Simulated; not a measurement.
SiH₈N₂F₆ in space group Fm-3m (No. 225; Si on 4a, H on 32f, N on 8c, F on 24e) at seven volumes, r²SCAN+D4 in a plane-wave PAW code, atoms relaxed at each in a fixed cubic cell. One row is withheld.

```tsv
V (Å³/atom)	P (GPa)	gap on the k-mesh (eV)
7.100	3.75	8.27
7.334	?	?
7.568	1.00	7.88
7.802	0.01	7.71
8.036	-0.79	7.55
8.270	-1.47	7.41
8.504	-2.00	7.27
```

Task: Fit the shown pressures and predict the withheld one.

Result: P = (3/2)B₀(x^(7/2) − x^(5/2))[1 + (3/4)(B′ − 4)(x − 1)] with x = (V₀/V)^(2/3). Least squares on the six rows gives V₀ = 7.804 Å³/atom, B₀ = 30.0 GPa, B′ = 5.90. At V = 7.334, x = 1.0423 and P = 2.24 GPa. The run itself gave 2.24 GPa.

Task: Do the same for the gap.

Result: A parabola in y = ln(V/V₀) gives E_g = 7.71 + (-5.5)y + (5)y² eV; at y = -0.0621 that is 8.07 eV. The run gave 8.07 eV.

The start of the workflow was typed in or built on a structure type; neither database checked (COD, Materials Project) lists it. COD files the formula under space group No. 186, so this cell is another polymorph or a model. Its standing as an ambient phase is unchecked. The cell was relaxed with r²SCAN+D4 under the symmetry of its start; its stability against distortions is not shown here. The volume moved by -22 % from the start of the relaxation.

Potentials: the later of the program's two PAW sets.
